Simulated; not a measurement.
Polymorphs of GaAs, each relaxed with PBEsol (plane waves, PAW):

A: P6_222, a = b = 4.0184 Å, c = 8.7822 Å, α = β = 90.00°, γ = 120.00°

B: Pa-3, a = b = c = 6.9275 Å, α = β = γ = 90.00°

C: zinc blende (F-43m), a = 5.659 Å, b = 5.659 Å, c = 5.659 Å, α = 90.00°, β = 90.00°, γ = 90.00°

D: rock salt (Fm-3m), a = b = c = 5.304 Å, α = β = γ = 90.00°

E: P4_2/mnm, a = 6.9161 Å, b = 6.9161 Å, c = 4.0038 Å, α = 90.00°, β = 90.00°, γ = 90.00°

Problem. Put the candidates in order of energy per atom at 0 K, lowest first, for PBEsol.

Solution. C (+0 meV/atom), E (+81 meV/atom), B (+121 meV/atom), A (+163 meV/atom), D (+270 meV/atom)

Problem. Give each one's gap.

Solution. A no gap; B no gap; C 0.42 eV; D no gap; E 0.48 eV.

Typed or built starts, not in the databases checked: A; D; E. Not the usual ambient phase: A; B; D; E. All cells were relaxed under the symmetry of their starts (and spin orders); stability against distortions was not tested throughout. Scalar-relativistic: spin–orbit coupling is off unless named, which matters more the heavier the elements.

Energies hold the estimated change up to a 700 eV cutoff; steps of a few meV lie near the error of the meshes.

Potentials: the earlier of the program's two PAW sets. The files were generated under PBE; for other functionals the program regenerates the frozen cores, and for LDA and PBEsol the local potential too.
